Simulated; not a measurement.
Task: Each is relaxed and computed with r²SCAN (plane waves, PAW). Which is the only metal?
A. TiSi2, Cmcm (Si on 4c, Si on 4c, Ti on 4c)
B. BaTiS3, P6_3cm (Pearson symbol hP30)
C. TiNCl, Pmmn (Ti on 2b, N on 2a, Cl on 2a)
D. TiO2, Pbca (Ti on 8c, O on 8c, O on 8c)

Result: A, TiSi2, Cmcm (Si on 4c, Si on 4c, Ti on 4c). TiSi2: metal; TiO2: gap 2.74 eV (direct); BaTiS3: gap 0.41 eV (direct); TiNCl: gap 0.89 eV (direct). Typed or built starts, not in the databases checked: BaTiS3, P6_3cm (Pearson symbol hP30). Standing as an ambient phase not checked: TiNCl, Pmmn (Ti on 2b, N on 2a, Cl on 2a). Began spin-polarised and lost the moments: BaTiS3, P6_3cm (Pearson symbol hP30). Weakly bound layers, chains or molecules computed without a dispersion correction, so cells and soft constants are ill determined: TiNCl, Pmmn (Ti on 2b, N on 2a, Cl on 2a). All cells were relaxed under the symmetry of their starts (and spin orders); stability against distortions was not tested throughout. Rows with no word on spin ran without spin polarisation. Scalar-relativistic: spin–orbit coupling is off unless named, which matters more the heavier the elements.

Potentials: the later of the program's two PAW sets.
